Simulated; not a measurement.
AlRh:
```yaml
crystal:
  lattice:
    - [2.94834, 0.00000, 0.00000]
    - [0.00000, 2.94834, 0.00000]
    - [0.00000, 0.00000, 2.94834]
  atoms:
    - { symbol: Al, position: [0.00000, 0.00000, 0.00000] }
    - { symbol: Rh, position: [0.50000, 0.50000, 0.50000] }
```

Relaxed with LDA. Special points in fractions of this cell's reciprocal vectors: Γ (0.000, 0.000, 0.000); X (0.000, 0.500, 0.000); M (0.500, 0.500, 0.000); R (0.500, 0.500, 0.500).

Problem. List the band energies nearest the Fermi level at these points for plane-wave PAW LDA.

Solution. In eV from the Fermi level; about four levels below and three above (degenerate sets whole), none deeper than 8.9 eV; points with the same levels are listed once.

```json
[
 {"k": "Γ", "below": "-5.22 -5.22 -1.78 -1.78 -1.78", "above": "5.08 5.08 5.08"},
 {"k": "X", "below": "-4.50 -3.36 -3.36 -1.56", "above": "0.29 6.62 9.96 9.96"},
 {"k": "M", "below": "-2.99 -2.99 -2.61 -2.61 -0.57", "above": "3.52 4.60 9.90"},
 {"k": "R", "below": "-6.12 -6.12 -6.12 -0.49 -0.49", "above": "1.81 2.82 2.82 2.82"}
]
```

Space group Pm-3m (CsCl type). The first step of the workflow began from a Materials Project structure, measured or hypothetical; the Crystallography Open Database copy checked does not list it. Its standing as an ambient phase is unchecked. The cell was relaxed with LDA under the symmetry of its start; whether a distortion lowers the energy is not shown. The run is not spin-polarised. Spin–orbit coupling is left out wherever it is not named.

Potentials: the earlier of the program's two PAW sets. The files were generated under PBE; for other functionals the program regenerates the frozen cores, and for LDA and PBEsol the local potential too.
